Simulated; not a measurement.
## Rb2S: stable or not

It comes from a database structure that was distorted and then relaxed.

These are results of an electronic-structure code, DFT PBE, scalar-relativistic, plane waves, PAW, not measurements. Settings of the last relaxation (6-atom cell): 420 eV, 6×6×4 k points, Gaussian smearing of 0.02 eV, no spin polarisation.

```xyz
6
Lattice="5.5720 0.0000 0.0000 -2.7860 4.8255 0.0000 0.0000 0.0000 7.6713" Properties=species:S:1:pos:R:3 pbc="T T T"
Rb    0.0000    0.0000    0.0000
Rb    0.0000    0.0000    3.8356
Rb    0.0000    3.2170    5.7535
Rb    2.7860    1.6085    1.9178
S     0.0000    3.2170    1.9178
S     2.7860    1.6085    5.7535
```

Formation energies are uncorrected and refer to the elements' standard structures at the same level.

Question: These tests were run: energy against the elements; phonons on a 2×2×1 q mesh. What do they show?

Answer:

```tsv
test	result
energy against the elements	−0.930 eV/atom
phonons on a 2×2×1 q mesh	imaginary modes down to 40i cm⁻¹
```

It fails one test: phonons on a 2×2×1 q mesh. So it isn't even a local minimum.

The reference form of S is held partly by dispersion forces, which this level lacks. The run for the phonons used a 6×6×4 k mesh.

Wall time of the runs, where recorded: PBE single point (6 atoms), 12 s; PBE cell relaxation (2 runs, 6 atoms), 42 to 83 s each; PBE phonon run, 19 min. They ran on one thread of Arm Neoverse N1. Each time covers all that its run computed. The hosts were shared with other jobs. The program was a development build.
